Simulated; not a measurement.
Input:

Input:
```yaml
crystal:
  lattice:
    - [2.853704705, 0.0, 0.0]
    - [0.0, 2.853704705, 0.0]
    - [0.0, 0.0, 2.853704705]
  atoms:
    - { symbol: Mn, position: [0.0, 0.0, 0.0] }
    - { symbol: V, position: [0.5, 0.5, 0.5] }
kpoints:
  mp_grid: { grid: [14, 14, 14] }
hamiltonian:
  xc: r2scan
  pseudopotentials: { kind: paw }
scf:
  occupations: { method: gaussian, width: 0.1 }
relax:
  f_tol: 0.01
  max_steps: 60
  cell: { stress_tol: 0.03 }
output: { eigenvalues: true }
```

Output (shortened):

```
Pseudopotential: Mn, paw, valence charge 15
Pseudopotential: V, paw, valence charge 13
Functional definition: r2SCAN
Crystal: 2 atoms, lattice volume = 23.240 Å³
Basis set: ecut = 500 eV, 619 PW (Γ), exchange–correlation on 96×96×96 points (64 copies of the dense FFT grid, shifted against one another)
Bands: 18, of which v1, the nominal top of the filled ones, is band 14 counted from 1 (13 counted from 0)
Symmetry: 48 space group operations
Space group: Pm-3m (ITA 221), of the structure as read, at distance tolerance 2.9e-5 Å
k-points: 120 of 2744
SCF iter   1: F=—  HF=-6821.316143 eV  |F-HF|=—  |Δ(HF+E_count)|=         —  Δρ=3.82e-2  dr2=4.02e-1  dr2_τ=9.49e-2  ethr=1.77e-3  ⟨swp⟩=3.7  Hψ=7766  notcnv=0
preconditioner: auto → none
SCF iter   2: F=—  HF=-6821.461919 eV  |F-HF|=—  |Δ(HF+E_count)|=   1.46e-1  Δρ=9.16e-2  dr2=2.15e0  dr2_τ=5.09e-2  ethr=1.43e-3  ⟨swp⟩=2.9  Hψ=4536  notcnv=0  defer=3  recentre
SCF iter   3: F=—  HF=-6821.370610 eV  |F-HF|=—  |Δ(HF+E_count)|=   9.13e-2  Δρ=2.82e-2  dr2=2.21e-1  dr2_τ=2.56e-3  ethr=1.43e-3  ⟨swp⟩=2.3  Hψ=3297  notcnv=0  defer=3
SCF iter   4: F=—  HF=-6821.356668 eV  |F-HF|=—  |Δ(HF+E_count)|=   1.39e-2  Δρ=4.11e-3  dr2=1.44e-3  dr2_τ=2.36e-4  ethr=7.89e-4  ⟨swp⟩=2.0  Hψ=3039  notcnv=0  defer=3
SCF iter   5: F=—  HF=-6821.357873 eV  |F-HF|=—  |Δ(HF+E_count)|=   1.21e-3  Δρ=3.38e-3  dr2=2.97e-3  dr2_τ=9.46e-5  ethr=5.15e-6  ⟨swp⟩=2.0  Hψ=4143  notcnv=0  defer=3
SCF iter   6: F=—  HF=-6821.357682 eV  |F-HF|=—  |Δ(HF+E_count)|=   1.90e-4  Δρ=1.09e-3  dr2=2.00e-4  dr2_τ=8.41e-6  ethr=5.15e-6  ⟨swp⟩=2.1  Hψ=2876  notcnv=0  defer=3
SCF iter   7: F=—  HF=-6821.357684 eV  |F-HF|=—  |Δ(HF+E_count)|=   1.92e-6  Δρ=6.86e-5  dr2=8.63e-7  dr2_τ=3.77e-7  ethr=7.13e-7  ⟨swp⟩=1.4  Hψ=2242  notcnv=0  defer=3
SCF iter   8: F=—  HF=-6821.357689 eV  |F-HF|=—  |Δ(HF+E_count)|=   4.24e-6  Δρ=1.05e-4  dr2=2.86e-6  dr2_τ=4.98e-8  ethr=3.57e-10  ⟨swp⟩=6.2  Hψ=10030  notcnv=0
SCF iter   9: F=-6821.357689 eV  HF=-6821.357689 eV  |F-HF|=1.71e-8  |Δ(HF+E_count)|=   8.18e-8  Δρ=1.15e-5  dr2=2.52e-8  dr2_τ=6.96e-10  ethr=3.57e-10  ⟨swp⟩=3.1  Hψ=8212  notcnv=0
SCF 1 converged in 9 iterations: F = -6821.357689 eV  dr2 = 2.52e-8
relax step   1: F+E_penalty+E_count = -6821.35768854 eV  Δ(F+E_penalty+E_count) = +0.000e0 eV  max|allowed force component| = 0.0 eV/Å  Δτ_max = 0.0000 Å  P = +0.022 GPa  Ω = 23.240 Å³  (9 SCF iters, dr2 threshold 1.00e-7 eV, accepted)
Crystal: 2 atoms, lattice volume = 23.240 Å³
iter 1 solved again at ethr=5.08e-10 eV; its pass at ethr=3.10e-3 eV (dr2=1.42e-7 eV) is discarded
SCF iter   1: F=—  HF=-6821.357689 eV  |F-HF|=—  |Δ(HF+E_count)|=         —  Δρ=1.15e-5  dr2=2.52e-8  dr2_τ=6.97e-10  ethr=5.08e-10  ⟨swp⟩=4.0  Hψ=15230  notcnv=0
preconditioner: auto → none
SCF iter   2: F=—  HF=-6821.357689 eV  |F-HF|=—  |Δ(HF+E_count)|=   7.01e-8  Δρ=6.98e-5  dr2=1.32e-6  dr2_τ=2.18e-8  ethr=8.99e-11  ⟨swp⟩=2.0  Hψ=3726  notcnv=0  recentre
SCF iter   3: F=—  HF=-6821.357689 eV  |F-HF|=—  |Δ(HF+E_count)|=   6.92e-8  Δρ=6.22e-6  dr2=6.51e-9  dr2_τ=3.47e-10  ethr=8.99e-11  ⟨swp⟩=2.1  Hψ=3520  notcnv=0
SCF iter   4: F=—  HF=-6821.357689 eV  |F-HF|=—  |Δ(HF+E_count)|=   1.03e-9  Δρ=1.06e-6  dr2=7.01e-11  dr2_τ=1.17e-11  ethr=2.33e-11  ⟨swp⟩=1.0  Hψ=2165  notcnv=0
SCF iter   5: F=-6821.357689 eV  HF=-6821.357689 eV  |F-HF|=9.09e-13  |Δ(HF+E_count)|=  9.09e-11  Δρ=9.99e-8  dr2=1.42e-12  dr2_τ=1.12e-13  ethr=1.00e-12  ⟨swp⟩=4.1  Hψ=10057  notcnv=0
SCF 2 converged in 5 iterations: F = -6821.357689 eV  dr2 = 1.42e-12
relax step   2: F+E_penalty+E_count = -6821.35768856 eV  Δ(F+E_penalty+E_count) = -1.925e-8 eV  max|allowed force component| = 0.0 eV/Å  Δτ_max = 0.0000 Å  P = +0.021 GPa  Ω = 23.240 Å³  stress off target by 2.14e-2 GPa  SCF on the basis re-selected at this …
basis re-selected at this cell: Δ(F+E_penalty+E_count) = -1.925e-8 eV, ΔP = -0.001 GPa vs the last step
the relaxation is at rest under the 48 symmetry operations that the run kept from its start: a minimum is not shown …
SCF converged after 5 iterations
Stability not checked: this state was not tested for a lower state beside it, because too few of the mixer's solves of this state at the end of the SCF gave a …
Free energy (F): -6821.357689 eV
Harris-Foulkes:  -6821.357689 eV  (|F-HF|=9.09e-13)
Internal energy: -6821.355003 eV  (E = F + TS)
E sigma→0 (E₀):  -6821.356346 eV
Entropy (-TS):   -0.002685 eV (-1.343 meV/atom)
Fermi energy:    19.281613 eV
--- Per-component energies (eV) ---
  E_band       = -324.258142
  E_kinetic    = 646.798407
  E_local      = -2440.918103  (includes V_loc(G=0)·N_el)
  E_nonlocal   = 189.589947
  E_hartree    = 1059.326656
  E_xc         = -239.695324
  E_vxc        = -350.983630  (∫ρ·V_xc dr)
  E_paw        = -2426.414609  (= ΣΔE_a)
  E_vpaw       = -511.143795  (= ΣTr[D̂ρ^β])
  E_aug_tail   = 0.000177  (compensation charges beyond the density's cutoff)
  E_vtau       = 23.745549  (kinetic-family band-sum trace: ∫τ·v_τ [+ j·A + Jᵃ·Aᵃ] dr)
  E_ewald      = -3609.493329
  E_core_change = -0.548824  (= ΣΔE_core)
  E_smearing   = -0.002685  (= −TS)
  E_closure    =  0.000000  (closes the sum)
  Σ components = -6821.357689   (vs F -6821.357689, Δ=0.00e0)
  [band-id]    e_kinetic+e_local+e_nonlocal+2·e_hartree+e_vxc+e_vpaw+e_augmentation_tail+e_vtau = -324.258138   (vs E_band -324.258142, Δ=3.86e-6)
--- Forces (eV/Å), atoms counted from 1 ---
  atom   1  Mn     0.00000000     0.00000000     0.00000000
  atom   2  V      0.00000000     0.00000000     0.00000000
  max |Σ_I F_I| component: 0.0 eV/Å
--- Stress (GPa, compression-positive) ---
        0.021357       0.000000       0.000000
        0.000000       0.021357       0.000000
        0.000000       0.000000       0.021357
  P = ⅓ Tr σ = 0.0214 GPa (0.214 kbar)
--- Band table (eV; the first three rows and the last of 120) ---
  k-point 0: bands = ["-62.8663", "-47.6618", "-30.3050", "-30.3050", "-30.3050", "-20.2031", "-20.2031", "-20.2031", "10.9722", "14.9807", "14.9807", "18.3063", "18.3063", "18.3063", "20.8246", "20.8246", "22.1180", "22.1180"]
  k-point 1: bands = ["-62.8658", "-47.6605", "-30.3099", "-30.3042", "-30.3042", "-20.2183", "-20.2027", "-20.2027", "11.0903", "15.0426", "15.0459", "18.2987", "18.2987", "18.3415", "20.7409", "20.8561", "21.9591", "21.9591"]
  k-point 2: bands = ["-62.8643", "-47.6570", "-30.3234", "-30.3020", "-30.3020", "-20.2609", "-20.2015", "-20.2015", "11.4374", "15.2254", "15.2263", "18.2813", "18.2813", "18.4450", "20.4953", "20.9455", "21.5462", "21.5462"]
  k-point 119: bands = ["-62.8364", "-47.5751", "-30.3871", "-30.3871", "-30.3871", "-20.4401", "-20.4401", "-20.4401", "16.8130", "16.8130", "16.8130", "16.8902", "16.8902", "16.8902", "20.5347", "20.5347", "22.0604", "22.0604"]
--- Relaxed structure (1 steps of the walk, 1 accepted, 1 SCFs on fresh bases) ---
  F+E_penalty+E_count = -6821.35768856 eV   max|allowed force component| = 0.0 eV/Å   (the final SCF, on the basis selected at the relaxed cell)
  cell:  # Å, volume = 23.2395 Å³
    - [2.853704705, 0.0, 0.0]
    - [0.0, 2.853704705, 0.0]
    - [0.0, 0.0, 2.853704705]
  atoms:
    - { symbol: Mn, position: [0.0, 0.0, 0.0] }
    - { symbol: V, position: [0.5, 0.5, 0.5] }
```

Cost: around 17 core-seconds (rough) on shared cores.

The workflow started from a Materials Project entry (that database holds measured and hypothetical structures alike); the Crystallography Open Database files this formula in space group No. 221, but the cells were not matched. Its standing as an ambient phase is unchecked. The r²SCAN relaxation kept the symmetry of its start; whether a distortion lowers the energy is not shown. The run is not spin-polarised.

Potentials: the later of the program's two PAW sets.

The program is a plane-wave DFT code.
